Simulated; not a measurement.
AgCl (rock salt, Fm-3m) under volume change, HSE06 in a plane-wave PAW code, scaled uniformly.

```csv
V (Å³/atom),E − E(relaxed) (meV/atom),P (GPa),gap on the k-mesh (eV)
20.011,…,…,…
20.670,11.9,3.05,2.40
21.330,2.8,1.38,2.41
21.990,0.0,0.00,2.42
22.649,…,…,…
23.309,9.1,-2.09,2.46
23.969,19.4,-2.88,2.48
```

Problem. Some entries are withheld; supply them.

Solution. 
- 22.649, E − E(relaxed) (meV/atom): 2.4
- 22.649, P (GPa): -1.15
- 22.649, gap on the k-mesh (eV): 2.44
- 20.011, E − E(relaxed) (meV/atom): 28.5
- 20.011, P (GPa): 5.07
- 20.011, gap on the k-mesh (eV): 2.39

Problem. What does a third-order Birch–Murnaghan fit give for V₀, B₀ and B′?

Solution. V₀ = 21.99 Å³/atom, B₀ = 41.9 GPa, B′ = 5.3.

Problem. How does the gap respond to pressure near equilibrium?

Solution. dE_g/d ln V ≈ 0.5 eV, so dE_g/dP = −(dE_g/d ln V)/B₀ ≈ -12 meV/GPa (for the gap sampled on this mesh).

The HSE06 relaxation kept the symmetry of its start. The run is not spin-polarised. Spin–orbit coupling is left out wherever it is not named.

Potentials: the later of the program's two PAW sets.
